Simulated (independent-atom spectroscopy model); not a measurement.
La₅MgRe₃O₁₆: ion backscattering

Material: La₅MgRe₃O₁₆, density 7.73 g/cm³ (from a DFT-relaxed cell). Calculated for a thin film: kinematic factor at the mean atomic weight, Rutherford cross section in the laboratory frame with L'Ecuyer screening, area = atoms × cross section. Energy loss, isotope splitting and nuclear resonances are left out, resolution is ideal, and atoms about as light as the ion give no peak.

Conditions: 0.1 MeV ¹H ions, scattering angle 170°.

```csv
energy (keV),assignment,relative intensity,kinematic factor,cross section (b/sr)
77.9,O,7.0,0.7786,8.29
84.8,Mg,0.98,0.8482,18.6
97.2,La,100.0,0.9716,381
97.9,Re,98.3,0.9788,625
```
